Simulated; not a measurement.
ZrN, in the lowest of the structures calculated here: Fm-3m (No. 225), cF8, rock salt type; a = 4.552 Å, b = 4.552 Å, c = 4.552 Å, α = 90.00°, β = 90.00°, γ = 90.00°; Zr 4a (0.000, 0.000, 0.000); N 4b (0.500, 0.500, 0.500). These are PBEsol (plane waves to 420 eV, PAW, scalar-relativistic) values and carry that method's errors. Element references, the lowest calculated here: Zr (P6/mmm, not the ambient form), N (Pa-3); gases are represented by their molecular solids.

Total energies (eV/atom, σ → 0; comparable only within this code, potentials and settings):

| phase | E (eV/atom) |
|---|---|
| ZrN (Fm-3m) | -2255.487 |
| Zr (P6/mmm) | -4128.645 |
| N (Pa-3) | -378.482 |
| Zr3N4 (I-43d) | -1987.369 |
| Zr2N (P4_2/mnm) | -2879.962 |
| Zr3N2 (I4/mmm) | -2630.157 |

Question: What is the formation energy of this Fm-3m form of ZrN from the elements?

Answer: E_f = -2255.487 − [1 × (-4128.645) + 1 × (-378.482)] / 2 = -1.92 eV/atom (-3.8 eV per formula unit).

Question: Over what range of chemical potentials is ZrN stable among the phases calculated here? Give the corners of its window as Δμ = μ − μ(element).

Answer: 
```
in equilibrium with  Δμ(N) (eV)  Δμ(Zr) (eV)
-------------------  ----------  -----------
Zr2N                      -3.58        -0.27
Zr3N4                     -0.18        -3.67
```

At every corner Σ nΔμ equals the formation energy, about -3.8 eV per formula unit; the corners carry the error of several atoms' energies, a few 0.01 eV.

Static energies, no anion corrections, no zero-point energy. Values are rounded to 0.01 eV/atom. The compounds carry no spin polarisation. ZrN is a non-magnetic metal.
